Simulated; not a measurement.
Relaxed-ion elastic tensor of BP (zinc blende, F-43m) in GPa (Voigt order), PBEsol (plane waves, PAW); density 3.00 g/cm³, 11.54 Å³ per atom.

|  | 1 | 2 | 3 | 4 | 5 | 6 |
|---|---|---|---|---|---|---|
| 1 | 346 | 81.1 | 81.1 | 0.0 | 0.0 | 0.0 |
| 2 | 81.1 | 346 | 81.1 | 0.0 | 0.0 | 0.0 |
| 3 | 81.1 | 81.1 | 346 | 0.0 | 0.0 | 0.0 |
| 4 | 0.0 | 0.0 | 0.0 | 188 | 0.0 | 0.0 |
| 5 | 0.0 | 0.0 | 0.0 | 0.0 | 188 | 0.0 |
| 6 | 0.0 | 0.0 | 0.0 | 0.0 | 0.0 | 188 |

Task: Is the crystal mechanically stable?

Result: Yes: the smallest eigenvalue of C is 188 GPa.

Task: Work out the Voigt, Reuss and Hill averages.

Result: K_V = 170, K_R = 170, K_H = 170; G_V = 166, G_R = 161, G_H = 163 GPa.

Task: Give Young's modulus, Poisson's ratio, Pugh's ratio and the universal anisotropy index.

Result: E = 9KG/(3K + G) = 371 GPa; ν = 0.14; K/G = 1.04 (brittle by the Pugh limit of 1.75); A_U = 5G_V/G_R + K_V/K_R − 6 = 0.15.

Task: Estimate the sound speeds and the Debye temperature.

Result: v_l = √((K + 4G/3)/ρ) = 11400 m/s, v_t = √(G/ρ) = 7370 m/s, mean 8090 m/s; Θ = (h/k)(3n/4πV)^(1/3) v_m = 1070 K.

Task: Give the Zener ratio and Young's modulus along [100], [110] and [111].

Result: A = 2C44/(C11 − C12) = 1.41; 1/E = S11 − 2(S11 − S12 − S44/2)Γ with Γ = 0, 1/4, 1/3 gives 316, 382, 411 GPa.

Task: Solve the Christoffel equation for the three sound speeds along [100], [110], [111].

Result: Eigenvalues of C_ijkl n_j n_l equal ρv² (piezoelectric stiffening left out). In km/s, slowest first: [100] 7.90, 7.90, 10.74; [110] 6.65, 7.90, 11.56; [111] 7.09, 7.09, 11.82.

The cell was relaxed with PBEsol under the symmetry of its start.

Potentials: the earlier of the program's two PAW sets. The files were generated under PBE; for other functionals the program regenerates the frozen cores, and for LDA and PBEsol the local potential too.
